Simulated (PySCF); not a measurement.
## Data sheet of the cation BO⁺ (SMILES of the neutral parent: [B]=O)

All values are for charge +1, run as a closed-shell singlet, which may not be the ground state.

**Molecular properties.** Highest occupied level: -19.74 eV (B3LYP/def2-TZVPD, PySCF) [1]. Highest occupied level: -18.51 eV (PBE/def2-TZVPD, PySCF) [1]. Highest occupied level: -19.95 eV (PBE0/def2-TZVPD, PySCF) [1]. Mean static polarisability: 15.2 bohr³ (B3LYP/def2-TZVPD, PySCF) [1]. Mean static polarisability: 15.4 bohr³ (PBE/def2-TZVPD, PySCF) [1]. Mean static polarisability: 14.9 bohr³ (PBE0/def2-TZVPD, PySCF) [1]. Orbital gap: 3.25 eV (B3LYP/def2-TZVPD, PySCF) [1]. Orbital gap: 1.42 eV (PBE/def2-TZVPD, PySCF) [1]. Orbital gap: 3.94 eV (PBE0/def2-TZVPD, PySCF) [1].

[1] gas phase, geometry r2SCAN-D4/def2-TZVPD.

Read each number with its level of theory.
